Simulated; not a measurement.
CuCl:
```yaml
crystal:
  lattice:
    - [0.00000, 2.67858, 2.67858]
    - [2.67858, 0.00000, 2.67858]
    - [2.67858, 2.67858, 0.00000]
  atoms:
    - { symbol: Cu, position: [0.50000, 0.50000, 0.50000] }
    - { symbol: Cl, position: [0.25000, 0.25000, 0.25000] }
```

Relaxed with r²SCAN. Special points in fractions of this cell's reciprocal vectors: Γ (0.000, 0.000, 0.000); X (0.500, 0.000, 0.500); U (0.625, 0.250, 0.625); K (0.375, 0.375, 0.750); L (0.500, 0.500, 0.500); W (0.500, 0.250, 0.750).

### Question
List the band energies nearest the valence-band maximum at these points for r²SCAN (plane waves, PAW).

### Answer
In eV from the valence-band maximum; about four levels below and three above (degenerate sets whole), none deeper than 8.9 eV; … stands for higher levels left out; points with the same levels are listed once.

```json
[
 {"k": "Γ", "below": "-1.58 -1.58 0.00 0.00 0.00", "above": "0.97 …"},
 {"k": "X", "below": "-1.44 -1.37 -1.18 -1.18", "above": "3.65 4.86 9.39"},
 {"k": "U", "below": "-1.50 -1.41 -1.08 -0.94", "above": "4.49 5.61 8.50"},
 {"k": "L", "below": "-1.50 -1.50 -1.44 -0.60 -0.60", "above": "3.35 7.31 …"},
 {"k": "W", "below": "-1.67 -1.38 -1.18 -0.84", "above": "5.29 5.85 7.96"}
]
```

Space group F-43m (zinc blende). Symmetry was held in the r²SCAN relaxation; phonons on a q-mesh show no instability. The run is not spin-polarised.

Potentials: the later of the program's two PAW sets.
